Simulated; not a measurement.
WS₂:
```xyz
3
Lattice="3.1539 0.0000 0.0000 -1.5770 2.7314 0.0000 0.0000 0.0000 6.7017" Properties=species:S:1:pos:R:3 pbc="T T T"
W      0.0000     0.0000     0.0000
S      0.0000     1.8209     5.1256
S      0.0000     1.8209     1.5761
```

Tensor components refer to the Cartesian frame of this cell.

### Question
Give the high-frequency dielectric tensor and the Born effective charge tensors of the independent atoms from DFPT, plane-wave PAW PBE+D3(BJ).

### Answer

ε∞:
```
12.6  0.00  0.00
0.00  12.6  0.00
0.00  0.00  4.43
```
Z* of atom 1 (W), rows: field, columns: displacement, in e:
```
-0.51   0.00   0.00
 0.00  -0.51   0.00
 0.00   0.00  -0.23
```
Z* of atom 2 (S), rows: field, columns: displacement, in e:
```
0.25  0.00  0.00
0.00  0.25  0.00
0.00  0.00  0.12
```

Static charges for comparison (Bader): W1 +1.37, S2 -0.68 e. Born charges measure polarisation by displacement and can exceed these by far.

Space group P-6m2. The workflow started from a Materials Project entry (that database holds measured and hypothetical structures alike); the Crystallography Open Database copy checked does not list it. It is not the phase usual at ambient conditions (space group No. 194). The cell keeps a stress of up to 0.3 GPa. Symmetry was held in the PBE+D3(BJ) relaxation. At this level the phase is mechanically unstable. The run is not spin-polarised. Scalar-relativistic: spin–orbit coupling is off unless named, which matters more the heavier the elements.

Potentials: the later of the program's two PAW sets.
